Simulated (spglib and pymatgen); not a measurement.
## Hf2Si: a form to analyse

Space group I4/mcm (No. 140); a = b = 6.5507 Å, c = 5.1657 Å, α = β = γ = 90.00°

```
atom  site  symmetry       x       y       z
----  ----  --------  ------  ------  ------
Hf      8h      m.2m  0.3435  0.1565  0.0000
Si      4a       422  0.0000  0.0000  0.2500
```

Task: Which lines does a powder of this crystal give with Co Kα radiation (λ = 1.79026 Å)?

Result: Simulated powder pattern, Co Kα, λ = 1.79026 Å (kinematic, ideal powder, no thermal factors, no anomalous dispersion; the 30 strongest lines at most, above 1 %, up to 2θ = 90°):

```csv
2θ (°),I/Imax (%),hkl
22.28,9.2,(110)
31.72,7.5,(200)
40.56,19,(002)
41.13,100,(211)
45.47,1.7,(220)
46.76,8.9,(112)
51.20,18,(310)
52.38,9.4,(202)
62.97,1.6,(321)
66.27,4.4,(400)
67.27,9.4,(312)
70.86,7.4,(330)
72.24,12,(411)
74.17,20,(213)
75.34,1.9,(420)
80.66,8.2,(402)
84.98,13,(332)
87.76,3.3,(004)
```

Coordinates from mp-9938 of the Materials Project (computed, not measured). Analysis: spglib and pymatgen, 0.01 Å.
